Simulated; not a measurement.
As:
```yaml
crystal:
  lattice:
    - [6.31003, 0.00000, 0.00000]
    - [0.00000, 6.31003, 0.00000]
    - [0.00000, 0.00000, 30.00000]
  atoms:
    - { symbol: As, position: [0.69467, 0.50000, 0.52883] }
    - { symbol: As, position: [0.30533, 0.50000, 0.52883] }
    - { symbol: As, position: [0.50000, 0.69467, 0.47117] }
    - { symbol: As, position: [0.50000, 0.30533, 0.47117] }
```
Hypothetical free-standing layer of separate As₄ tetrahedra on a square lattice (not a bonded arsenic sheet), in the xy plane with vacuum along z and no interaction between images.

Relaxed with PBE. Special points in fractions of this cell's reciprocal vectors: M (0.500, 0.500, 0.000); Γ (0.000, 0.000, 0.000); X (0.000, 0.500, 0.000).

### Question
List the band energies nearest the valence-band maximum at these points for DFT-PBE with PAW potentials.

### Answer
In eV from the valence-band maximum; about four levels below and three above (degenerate sets whole), none deeper than 8.9 eV; points with the same levels are listed once.

```
k                         below           above
-  ----------------------------  --------------
M  -1.31 -1.31 -0.72 -0.46 0.00  3.14 3.14 3.55
Γ       -1.12 -1.12 -0.42 -0.09  3.49 3.95 3.95
X       -1.14 -1.06 -0.26 -0.15  3.07 3.53 3.91
```

Space group P-4m2. The layer was typed in or built on a layer type; whether it exists free-standing was not checked. Symmetry was held in the PBE relaxation; its stability against distortions is not shown here. Scalar-relativistic: spin–orbit coupling is off unless named, which matters more the heavier the elements.

Potentials: the later of the program's two PAW sets.
